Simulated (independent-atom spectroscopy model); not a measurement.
Electron backscattering and penetration of Ba₃Cr₂MoO₉

Material: Ba₃Cr₂MoO₉, density 6.057 g/cm³ (from a DFT-relaxed cell). Monte Carlo simulation with 6000 electron tracks, free-atom Dirac elastic cross sections and the Joy-Luo stopping power; no straggling, secondaries or channelling.

Input settings:

```yaml
task: "sem"
elements: ["Ba", "Cr", "Mo", "O"]
counts: [3, 2, 1, 9]
density: 6.057   # g/cm^3
beam_energy: [3, 25, 30]   # keV
tilt: 60   # deg
```

Beam tilt 60° from the normal.

| beam (keV) | backscatter coefficient | mean exit energy / beam energy | depth holding 99 % of tracks (nm) | median deposition depth (nm) | radius holding 90 % of exits (nm) |
| --- | --- | --- | --- | --- | --- |
| 3 | 0.49 | 0.75 | 68 | 16 | 42 |
| 25 | 0.53 | 0.79 | 2000 | 530 | 1200 |
| 30 | 0.55 | 0.79 | 2700 | 720 | 1700 |

Run: 1.6 s of CPU time on 1 thread of Intel(R) Xeon(R) Processor @ 2.60GHz (shared host), peak memory 0.87 GiB.
